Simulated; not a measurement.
# Sr in Fd-3m

Space group Fd-3m, origin choice 1 (No. 227); a = b = c = 9.4015 Å, α = β = γ = 90.00°

```csv
atom,site,symmetry,x,y,z
Sr,8a,-43m,0.0000,0.0000,0.0000
```

Question: Describe the stacking of atomic layers parallel to (211) and the surface mesh of an ideal cut.

Answer: Surface mesh 6.648 Å × 16.284 Å, angle 90.0°, area 108.25 Å². The stacking repeats (up to a lateral shift) every 1.919 Å. Layers (atoms within 0.1 Å grouped), per mesh:

```
layer  height (Å)  atoms  gap to next (Å)
-----  ----------  -----  ---------------
1            0.00    Sr2             1.92
```

Cell and atoms are relaxed ones (PBEsol, not spin-polarised, no dispersion term). This is a model phase: the elements were set into a structure type, and it need not exist. Analysis: spglib and pymatgen, 0.01 Å.
